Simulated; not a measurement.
A starting guess for GaSb:

```yaml
crystal:
  lattice:
    - [3.32868, 0.00000, 0.00000]
    - [0.00000, 3.32868, 0.00000]
    - [0.00000, 0.00000, 3.32868]
  atoms:
    - { symbol: Ga, position: [0.00000, 0.00000, 0.00000] }
    - { symbol: Sb, position: [0.50000, 0.50000, 0.50000] }
```

Question: What pressure does PBE in a plane-wave PAW code find here?

Answer: 21.9 GPa.

Question: Cell and atoms are relaxed under the start's symmetry. What changes?

Answer: The volume grows by 26.2 % and the energy changes by -264 meV/atom; space group Pm-3m. Structure at the end of this first relaxation, on a coarse k-mesh:
```yaml
crystal:
  lattice:
    - [3.59754, 0.00000, 0.00000]
    - [0.00000, 3.59754, 0.00000]
    - [0.00000, 0.00000, 3.59754]
  atoms:
    - { symbol: Ga, position: [0.00000, 0.00000, 0.00000] }
    - { symbol: Sb, position: [0.50000, 0.50000, 0.50000] }
```

The cell is a constructed one: a structure type filled with these elements; neither database checked (COD, Materials Project) lists it. It is not the phase usual at ambient conditions (space group No. 216). Symmetry was held in the PBE relaxation; whether a distortion lowers the energy is not shown. Spin–orbit coupling is left out wherever it is not named.

Potentials: the later of the program's two PAW sets.
